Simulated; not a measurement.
How far is this Sc2Te from the hull?

Method: DFT PBE, scalar-relativistic, plane waves, PAW. All cells share a 420 eV cutoff and Γ-centred k meshes spaced about 0.3 Å⁻¹ or finer (0.25 for metals, 2π included). No spin polarisation.

Energies over the elements count from the elements' standard structures at the same level, with no fitted energy shifts.

All energies are static (0 K, no zero-point motion). The k mesh leaves some 4 meV/atom of noise in the energy of each metallic cell. These runs have no spin–orbit coupling, which can matter for Te. The reference form of Te is held partly by dispersion forces, which this level lacks.

The competitors are the elements and 6 reference phases of this chemical system (from databases or known types: Sc2Te, Sc2Te3, Sc3Te, Sc3Te4, Sc9Te2, ScTe), relaxed at the same level; other known phases may be missing.

The candidate was reached from: a cell proposed by chemical analogy.

```yaml
crystal:
  lattice:
    - [7.80280, 0.00000, 0.00000]
    - [-3.90140, 6.75742, 0.00000]
    - [0.00000, 0.00000, 3.91708]
  atoms:
    - { symbol: Sc, position: [0.25988, 0.00000, 0.00000] }
    - { symbol: Sc, position: [0.74012, 0.74012, 0.00000] }
    - { symbol: Sc, position: [0.00000, 0.25988, 0.00000] }
    - { symbol: Sc, position: [0.59949, 0.00000, 0.50000] }
    - { symbol: Sc, position: [0.40051, 0.40051, 0.50000] }
    - { symbol: Sc, position: [0.00000, 0.59949, 0.50000] }
    - { symbol: Te, position: [0.33333, 0.66667, 0.00000] }
    - { symbol: Te, position: [0.66667, 0.33333, 0.00000] }
    - { symbol: Te, position: [0.00000, 0.00000, 0.50000] }
```

Q: Where does it stand against these competitors?

A: Not the lowest form: another structure of the same formula lies lower. Its formation energy is -0.798 eV/atom. The lowest competing phase at this composition is this:

| phase | space group | source | share of atoms | ΔE_f (eV/atom) |
| --- | --- | --- | --- | --- |
| Sc2Te | Pnma (No. 62) | Materials Project | 1.0000 | -0.821 |

The candidate lies 23 meV/atom above this phase. The candidate matches no cell in the subsets of the Crystallography Open Database and the Materials Project at hand. That margin is within the range where metastable phases are often made. Phonons aren't part of this comparison. It has the Fe2P type.
